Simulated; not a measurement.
Crystals of one structure type (hcp (Mg type)), relaxed and computed with PBEsol (plane waves, PAW).

| crystal | a (Å) | V (Å³/atom) | spin order and moments (μB) |
|---|---|---|---|
| Be | 2.255 | 7.83 | not spin-polarised |
| Na | 3.700 | 36.38 | not spin-polarised |
| Co | 2.456 | 10.36 | ferromagnetic; net 1.56 per atom; largest site about 1.6 |
| Y | 3.600 | 31.30 | not spin-polarised |
| Zr | 3.184 | 22.47 | not spin-polarised |
| Tc | 2.724 | 14.00 | not spin-polarised |
| Lu | 3.443 | 27.45 | not spin-polarised |
| Hf | 3.160 | 21.61 | not spin-polarised |

Spin orders computed, not proven ground states: Co, hcp (Mg type) ferromagnetic. Not the usual ambient phase: Na, hcp (Mg type). All cells were relaxed under the symmetry of their starts (and spin orders); stability against distortions was not tested throughout. Rows with no word on spin ran without spin polarisation. Scalar-relativistic: spin–orbit coupling is off unless named, which matters more the heavier the elements.

Potentials: the earlier of the program's two PAW sets. The files were generated under PBE; for other functionals the program regenerates the frozen cores, and for LDA and PBEsol the local potential too.
